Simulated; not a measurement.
Mg2Ge (anti-fluorite)

```
Mg2Ge
1.0
    0.00000     3.21059     3.21059
    3.21059     0.00000     3.21059
    3.21059     3.21059     0.00000
Ge Mg
1 2
Direct
  0.00000   0.00000   0.00000
  0.25000   0.25000   0.25000
  0.75000   0.75000   0.75000
```

In this cell atom 2 (Mg, nearest neighbour Ge at 2.780 Å; its periodic images, 4.5 Å or more away, move with it) is moved by u·(0.707, 0.707, 0.000) + v·(0.000, 0.000, 1.000); the rest is frozen.

Computed with PBE (plane waves to 420 eV, PAW, scalar-relativistic). k mesh 7×7×7 (Γ-centred), Fermi-Dirac smearing 0.05 eV. Stress and pressure are positive under compression. Points where atoms come too close for the PAW data are left out (x in tables, blank in figures). As the smearing reaches across the gap at some points, energies and forces of such displacements shift with the k mesh and the smearing. Mg2Ge was relaxed with its symmetry unable to fall. The last digit holds for this mesh only.

Changes of P (GPa) from the point u = 0.000 Å, v = 0.000 Å when one coordinate moves alone (two changes are said to add if the coupling is within 5 % of the smaller one, nearly so within 20 %):

```
point                      change
-------------------------  ------
u = 0.000 Å, v = -0.920 Å    9.08
u = 0.000 Å, v = -0.460 Å    2.34
u = -0.920 Å, v = 0.000 Å   10.43
u = -0.460 Å, v = 0.000 Å    2.43
u = 0.460 Å, v = 0.000 Å     2.43
u = 0.920 Å, v = 0.000 Å    10.43
u = 0.000 Å, v = 0.460 Å     2.34
u = 0.000 Å, v = 0.920 Å     9.08
```

Problem. What is the change at u = -0.460 Å, v = 0.460 Å, where both move, and how far is it from the sum?

Solution. The sum of the single changes is 2.43 + (2.34) = 4.77; the calculation gives 2.94, so the coupling contributes -1.83 (over 20 % of the smaller single change, not additive).

Problem. Do the two effects add at u = -0.460 Å, v = 0.920 Å? Give the computed change.

Solution. The sum of the single changes is 2.43 + (9.08) = 11.51; the calculation gives 8.22, so the coupling contributes -3.29 (over 20 % of the smaller single change, not additive).

Problem. What is the change at u = -0.920 Å, v = 0.920 Å, where both move, and how far is it from the sum?

Solution. The sum of the single changes is 10.43 + (9.08) = 19.51; the calculation gives 6.59, so the coupling contributes -12.92 (over 20 % of the smaller single change, not additive).

(For displaced atoms, the force is minus the slope of the energy, and its curvature is a force constant, which sets phonon frequencies.)
